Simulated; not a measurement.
FeS$_{2}$:
```
FeS2
1.0
    4.43087     0.00000     0.00000
    0.00000     5.40053     0.00000
    0.00000     0.00000     3.37926
Fe S
2 4
Direct
  0.00000   0.00000   0.00000
  0.50000   0.50000   0.50000
  0.20095   0.37783   0.00000
  0.70095   0.12217   0.50000
  0.29905   0.87783   0.50000
  0.79905   0.62217   0.00000
```

Relaxed with r²SCAN.

**Question.** Give the Bader charges and basin volumes of the independent atoms, plane-wave PAW r²SCAN.

**Answer.** 

```csv
atom,Bader charge (e),Bader volume (Å³)
Fe1,+0.80,9.1
S3,-0.40,15.7
```

Space group Pnnm. Symmetry was held in the r²SCAN relaxation. The workflow began spin-polarised and lost its moments.

Potentials: the later of the program's two PAW sets.
